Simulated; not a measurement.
Clean, relaxed (111) surface of CaSi, space group Cmcm (No. 63) (top face towards +c; atoms held fixed, by place in the list: 1, 2, 3, 4, 5, 6):

```xyz
12
Lattice="5.8381 0.0000 0.0000 1.7623 5.7141 0.0000 0.0000 0.0000 23.7311" Properties=species:S:1:pos:R:3 pbc="T T T"
Si    6.5233    3.1094    8.5000
Ca    0.4997    0.0378    8.7000
Ca    3.5761    2.2179    9.3311
Si    5.1529    4.8604    9.5310
Si    4.7610    0.0519   11.3500
Ca    6.3378    2.6944   11.5500
Ca    3.5913    4.9273   12.1536
Si    3.4854    1.8441   12.4091
Si    4.7570    2.8554   14.2202
Ca    6.3875    5.4368   14.4790
Ca    1.8935    2.0030   15.0711
Si    3.4629    4.6561   15.1412
```

Level of theory: DFT PBE, scalar-relativistic, plane waves, PAW. Cutoff 420 eV; k points 5×5×1 on the computed 12-atom cell (Γ-centred); Gaussian smearing, width 0.10 eV; no spin polarisation. A dipole correction removes the field between periodic images along c.

The adsorption energy is E(slab + adsorbate) − E(slab) − E(free adsorbate, spin-polarised where open-shell). With the adsorbate the cell is lengthened along c to keep the vacuum.

Q: Li (atom) is put at the bridge (Si-Ca) at (0.74, 0.23) site, one adsorbate per 33.4 Å². What structure does it relax to?

A: E_ads = -1.80 eV. Contacts: Li–Si 2.47 Å, Li–Si 2.56 Å, Li–Ca 3.50 Å, Li–Ca 3.69 Å.

```yaml
crystal:
  lattice:
    - [5.83812, 0.00000, 0.00000]
    - [1.76229, 5.71414, 0.00000]
    - [0.00000, 0.00000, 25.73111]
  atoms:
    - { symbol: Si, position: [0.95311, 0.54416, 0.33034] }
    - { symbol: Ca, position: [0.08360, 0.00662, 0.33811] }
    - { symbol: Ca, position: [0.49538, 0.38813, 0.36264] }
    - { symbol: Si, position: [0.62587, 0.85059, 0.37041] }
    - { symbol: Si, position: [0.81277, 0.00908, 0.44110] }
    - { symbol: Ca, position: [0.94326, 0.47153, 0.44887] }
    - { symbol: Ca, position: [0.35658, 0.85729, 0.47391] }
    - { symbol: Si, position: [0.49983, 0.32052, 0.48267] }
    - { symbol: Si, position: [0.66931, 0.49112, 0.55360] }
    - { symbol: Ca, position: [0.80402, 0.94974, 0.56203] }
    - { symbol: Ca, position: [0.21402, 0.34581, 0.58154] }
    - { symbol: Si, position: [0.33625, 0.81119, 0.59174] }
    - { symbol: Li, position: [0.62469, 0.55117, 0.65187] }
```

Each end is the local minimum or symmetric point that its start leads to. The slab is only 6.7 Å thick, so the energies aren't converged with thickness.

Wall-clock times, where recorded: PBE cell relaxation (4 atoms), 59 s on 2 threads of Arm Neoverse V1; PBE single point, 66 s on one thread (processor not recorded); PBE relaxation (4 runs, 12 to 13 atoms), 4 to 17 min each on one thread (processor not recorded). This isn't a like-for-like benchmark. Some hosts were shared with other jobs. The program was a development build.
